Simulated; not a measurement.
# How much do the gradients of Sr₂MgAl₃ depend on the method?

Cell: a measured structure from the Crystallography Open Database (COD), its atoms then relaxed with PBE in this cell.

Space group P6_3/mmc (No. 194); a = 6.3699, c = 10.1400 Å, γ = 120.00°.

```
site  Wyckoff  site symmetry       x       y       z
  Sr       4f            3m.  0.3333  0.6667  0.0670
  Mg       2a           -3m.  0.0000  0.0000  0.0000
  Al       6h            mm2  0.8247  0.6493  0.2500
```

One atom of each set is listed.

First run. Level of theory: DFT, PBE, plane waves and PAW, scalar-relativistic, 420 eV cutoff, Γ-centred 6×6×4 k-points, Fermi–Dirac smearing 0.05 eV.

| site | V_zz (10²¹ V/m²) | η |
| --- | --- | --- |
| Sr | 1.17 | 0.00 |
| Mg | -0.032 | 0.00 |
| Al | 1.13 | 0.52 |

Second run. The same atoms and settings, except that the functional is r2SCAN and the cutoff is 500 eV.

**Question.** What does the second run give?

**Answer.** 

```json
{"site": "Sr", "V_zz": "1.35", "η": "0.00", "change of V_zz": "+0.18"}
{"site": "Mg", "V_zz": "0.022", "η": "0.00", "change of V_zz": "+0.05"}
{"site": "Al", "V_zz": "1.28", "η": "0.55", "change of V_zz": "+0.15"}
```

The largest change of V_zz is on Sr, from 1.17 to 1.35. V_zz changes sign on Mg (same axis).

The run finds no gap above 0.1 eV (a metal, or nearly one), so the gradients can move by 10 % or more with the k-mesh. Without spin–orbit coupling (the program notes it for Sr) the gradients can shift by some per cent, and by up to a factor of two, as the program warns.
For the first run: At this cell the principal stresses reach 5 GPa in size with PBE, which can matter for small gradients.
For the second run: At this cell the r2SCAN pressure is -5 GPa, so with r2SCAN the cell would shrink if it were relaxed. The entry's cell may itself be off. With these PAW files V_zz is typically within 2 to 3 % of all-electron values, but misses above 10 % occur on Al.

Time and hardware: of two timed runs behind this (inputs of 12 atoms), the shorter took 31 s of wall time and the longer 39 s, on one thread of Intel Xeon 6975P-C (Granite Rapids). Launch command: `dft run input.yaml --threads 1 --pin off --max-ram 2560MiB --backend cpu --events-out ev --progress --plain --runs-dir out`. The hosts were shared with other jobs. The program was a development build.
